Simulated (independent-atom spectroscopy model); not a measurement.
Simulated ion backscattering from a thin film (Rutherford cross sections with L'Ecuyer screening, mean atomic weights, no energy loss or resonances); ideal resolution, and atoms about as light as the ion give no peak. Conditions: 2 MeV ⁷Li ions, scattering angle 170°.

Question: Which composition gives this spectrum?

| energy (keV) | relative intensity |
| --- | --- |
| 309 | 4.1 |
| 1288 | 8.9 |
| 1591 | 55.3 |
| 1633 | 100.0 |

In this model the signal per atom, relative to the largest, is 0.0137 for the peak at 309, 0.266 for the peak at 1288, 0.830 for the peak at 1591, 1.00 for the peak at 1633.

A. Ba₂Cu₃Sb₄O₁₀
B. Ba₂CuSb₂O₁₁
C. Ba₂Cu₂Sb₃O₈
D. Ba₃CuSb₂O₉

Answer: D. Assignments: 309 O, 1288 Cu, 1591 Sb, 1633 Ba. Intensity over signal per atom gives O 4.1/0.0137 ≈ 300, Cu 8.9/0.266 ≈ 33, Sb 55.3/0.830 ≈ 67, Ba 100.0/1.00 ≈ 100, in the ratio 9 : 1 : 2 : 3.
